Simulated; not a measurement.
# Property card for NaBi

NaBi:
```yaml
crystal:
  lattice:
    - [3.42224, 0.00000, 0.00000]
    - [0.00000, 3.42224, 0.00000]
    - [0.00000, 0.00000, 4.95754]
  atoms:
    - { symbol: Na, position: [0.50000, 0.50000, 0.50000] }
    - { symbol: Bi, position: [0.00000, 0.00000, 0.00000] }
```

Space group P4/mmm (No. 123), L1₀ or tetragonal B2; conventional cell a = b = 3.4222 Å, c = 4.9575 Å, α = β = γ = 90.00°.

Method: the unnamed program at the PBE level (PAW). Geometry: relaxed at this level of theory. Other levels are named where they apply.

Cell and energy:

```yaml
volume_per_atom: 29.03 Å³
density: 6.63 g/cm³
Formation energy from the elements (no fitted shifts): -0.31 eV/atom
```

Electronic structure:

```yaml
electronic_character: metallic (no gap)
Density of states at the Fermi level: 0.37 states/eV per atom (mean over ±0.08 eV)
Gap with spin–orbit coupling: none (metallic)
```

Mechanics:

```yaml
Bulk modulus (Birch–Murnaghan fit): 29.0 GPa
Pressure derivative B′: 4.4
Elastic constants (relaxed ions, GPa): C11 = 62.7, C12 = 23.0, C13 = 13.5, C33 = 46.6, C44 = 10.2, C66 = 7.8
mechanical_stability: stable (all eigenvalues of C positive)
hill_bulk_and_shear_moduli: 29.6 and 12.8 GPa
Young's modulus: 33.5 GPa
Poisson's ratio: 0.31
debye_temperature_from_the_elastic_constants: 150 K
```

Phonons:

```yaml
highest_zone_centre_frequency: 152 cm⁻¹
zone_centre_stability: no imaginary mode at Γ
```

Charges:

```yaml
bader_charges: Na +0.78, Bi -0.78 e
```

The first step of the workflow began from a Materials Project structure, measured or hypothetical; the Crystallography Open Database copy checked does not list it. With Na and Bi taken as one species the cell has the higher symmetry Fm-3m, so it may be an ordered model of a mixed-site phase. Its standing as an ambient phase is unchecked. The PBE relaxation kept the symmetry of its start. As this level gives no gap, shear constants depend on the k-mesh and smearing (Fermi–Dirac, 0.1 eV here). As this level gives no gap, phonon frequencies hold no LO–TO term and depend on the k-mesh and smearing (Fermi–Dirac, 0.1 eV here). Axis ratios of metals converge slowly with the k-mesh, so a and c are less sure than the volume. On the denser mesh and wider smearing of the elastic run this cell carries a stress of 0.3 GPa. The references are the lowest solids computed at this level, not always the standard phases. Scalar-relativistic: spin–orbit coupling is off unless named, which matters more the heavier the elements.

Potentials: the later of the program's two PAW sets.
